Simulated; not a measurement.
# AcAs (WC-type structure)

Method: PBE, scalar-relativistic; no spin polarisation; PAW, 600 eV, Γ-centred 10×10×8 mesh, 0.05 eV Gaussian smearing; PAW files: the program's generated set soft_2.

```
Ac As
1.0
     4.38620    0.00000    0.00000
    -2.19310    3.79856    0.00000
     0.00000    0.00000    4.01696
Ac As
1 1
Cartesian
  0.0000 0.0000 0.0000
  2.1931 1.2662 2.0085
```

The structure was built from a prototype; whether the compound forms in it isn't claimed.

Elastic constants come from the stress of slightly strained cells with relaxed atoms, in GPa, Voigt order xx, yy, zz, yz, xz, xy in the Cartesian frame of the vectors above.

```
 84.0  44.1  22.3   0.0   0.0   0.0
 44.1  84.0  22.3   0.0   0.0   0.0
 22.3  22.3 147.0   0.0   0.0   0.0
  0.0   0.0   0.0   9.7   0.0   0.0
  0.0   0.0   0.0   0.0   9.7   0.0
  0.0   0.0   0.0   0.0   0.0  20.0
```

Problem. Work out the Voigt, Reuss and Hill moduli.

Solution. Voigt: K = (C11 + C22 + C33 + 2(C12 + C13 + C23))/9 = 55 GPa, G = (C11 + C22 + C33 − C12 − C13 − C23 + 3(C44 + C55 + C66))/15 = 23 GPa. Reuss, from the compliances S = C⁻¹: K = 54 GPa, G = 15.4 GPa. Hill means: K = 54 GPa, G = 19.2 GPa.

Problem. And Young's modulus, Poisson's ratio, Pugh's ratio and the anisotropy?

Solution. E = 9KG/(3K + G) = 51 GPa, ν = (3K − 2G)/(6K + 2G) = 0.34, K/G = 2.82 (over the 1.75 that Pugh's rule, made for metals, takes as the line between brittle and ductile), universal anisotropy index 5G_V/G_R + K_V/K_R − 6 = 2.5. The eigenvalues of C are 9.7, 9.7, 20.0, 40, 105, 170 GPa, all positive.

Problem. What sound velocities and Debye temperature follow for a polycrystal?

Solution. With a density of 7.491 g/cm³ (mean mass 151.0 u, 33.46 Å³/atom), K = 54.1 and G = 19.19 GPa from the unrounded constants, v_l = √((K + 4G/3)/ρ) = 3260 m/s and v_t = √(G/ρ) = 1600 m/s. The mean [(1/v_l³ + 2/v_t³)/3]^(−1/3) is 1800 m/s, and θ_D = (ħ/k_B)(6π²/V)^(1/3) v_m ≈ 170 K, with V the volume an atom. This is the low-temperature, elastic estimate.

The equation of state, an independent route, gives B0 = 54 GPa; its match is the Reuss value, 54 GPa, which holds for uniform pressure.

Cost: 3.7 min on 2 threads of Intel(R) Xeon(R) Platinum 8488C (Sapphire Rapids) (shared host), peak memory 0.91 GiB.

These numbers lack spin–orbit coupling. For this crystal the k-mesh misses a band edge: under PBE at the relaxed cell a band path gives a gap of 0.04 eV (close to the smearing width) where the mesh alone gives 0.14 eV, so gaps on the mesh are upper bounds.
